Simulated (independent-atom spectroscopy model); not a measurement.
X-ray reflectivity of Al₂O₃ / GaN

Calculated: specular X-ray reflectivity by Parratt recursion with Névot-Croce roughness and Henke factors; no beam divergence or background; θ is the grazing angle of incidence, not 2θ. Photon energy 8047.8 eV; layers from the top.

| layer | density (g/cm³) | thickness (nm) | roughness of its top (nm) |
| --- | --- | --- | --- |
| Al₂O₃ | 3.82 | 3.65 | 0.61 |
| GaN | 6.15 | substrate | 0.56 |

(θ (°), log₁₀ R): (0.100, 0.00), (0.150, -0.01), (0.200, -0.01), (0.250, -0.02), (0.300, -0.03), (0.350, -0.57), (0.400, -1.29), (0.450, -1.79), (0.500, -2.23), (0.550, -2.63), (0.600, -3.01), (0.650, -3.30), (0.700, -3.44), (0.750, -3.47), (0.800, -3.46), (0.850, -3.45), (0.900, -3.45), (0.950, -3.47), (1.000, -3.51), (1.050, -3.57), (1.100, -3.64), (1.150, -3.72), (1.200, -3.81), (1.250, -3.92), (1.300, -4.03), (1.350, -4.16), (1.400, -4.31), (1.450, -4.47), (1.500, -4.64), (1.550, -4.83), (1.600, -5.04), (1.650, -5.28), (1.700, -5.53), (1.750, -5.81), (1.800, -6.07), (1.850, -6.23), (1.900, -6.26), (1.950, -6.21), (2.000, -6.15), (2.050, -6.10), (2.100, -6.08), (2.150, -6.08), (2.200, -6.11), (2.250, -6.15), (2.300, -6.21), (2.350, -6.29), (2.400, -6.38), (2.450, -6.48), (2.500, -6.60), (2.550, -6.74)

The reflectivity stays below one half from 0.35° on. Away from its ends the grid shows 2 minima deeper than 0.02 in log₁₀ R, and log₁₀ R is -6.7 at 2.55°.
